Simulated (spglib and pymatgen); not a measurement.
SrTiO3 in I4/mcm

Space group I4/mcm (No. 140); a = b = 5.522 Å, c = 7.845 Å, α = β = γ = 90.00°

```csv
atom,site,symmetry,x,y,z
Sr,4b,-42m,0.0000,0.5000,0.2500
Ti,4c,4/m..,0.0000,0.0000,0.0000
O,8h,m.2m,0.2290,0.2710,0.0000
O,4a,422,0.0000,0.0000,0.2500
```

### Question
How many optical modes are there at Γ, of which symmetry, and which show in IR and Raman spectra?

### Answer
Point group 4/mmm, 10 atoms in the primitive cell, 30 modes. Γ = A1g + 2A2g + B1g + 2B2g + 3Eg + A1u + 4A2u + B1u + 6Eu. Acoustic: A2u + Eu. IR active: 3A2u + 5Eu. Raman active: A1g + B1g + 2B2g + 3Eg. Silent: 2A2g + A1u + B1u. (Labels as in phonopy's character tables, standard setting.)

Structure: Materials Project mp-4651, relaxed with DFT. Worked out with spglib and pymatgen to 0.01 Å.
